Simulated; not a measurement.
Input:

C (space group P6/mmm)

```xyz
4
Lattice="4.8896 0.0000 0.0000 -1.2224 2.1173 0.0000 0.0000 0.0000 20.0826" Properties=species:S:1:pos:R:3 pbc="T T T"
C      1.2224     0.7058     0.0000
C      3.6672     0.7058     0.0000
C      0.0000     1.4115     0.0000
C      2.4448     1.4115     0.0000
```

A phonon eigenvector at M = (0.5, 0.0, 0.0) is frozen into this cell: atom i moves by Q times the vector below, so Q is the largest atomic displacement, in Å. The cell is held. (q is in reciprocal vectors of the primitive cell; the cell shown is doubled to hold the pattern.)

```
atom      x      y       z
----  -----  -----  ------
C1    0.000  0.000  -1.000
C2    0.000  0.000   1.000
C3    0.000  0.000  -1.000
C4    0.000  0.000   1.000
```

The numbers are results of LDA (plane waves to 420 eV, PAW, scalar-relativistic), not measurements. k mesh 15×15×2 (Γ-centred), Fermi-Dirac smearing 0.05 eV. E stands for the smeared free energy. With partly filled bands, energies and forces of such displacements shift with the k mesh and the smearing. C was relaxed with its symmetry unable to fall. This is graphene, a single flat layer of carbon, repeated every 20 Å with vacuum between the layers. The zero of ΔE is the undisplaced structure.

The scan covers Q from -0.100 to 0.100 Å in 13 points.

Question: Which space group does the distorted structure have?

Answer: Pmna (No. 53), lowered from P6/mmm.

Question: What is the energy change at Q = 0.100 Å?

Answer: 203 meV/cell.

Question: What harmonic wavenumber does the curvature at Q = 0 give?

Answer: 476 cm⁻¹.

(For displaced atoms, the force is minus the slope of the energy, and its curvature is a force constant, which sets phonon frequencies.)
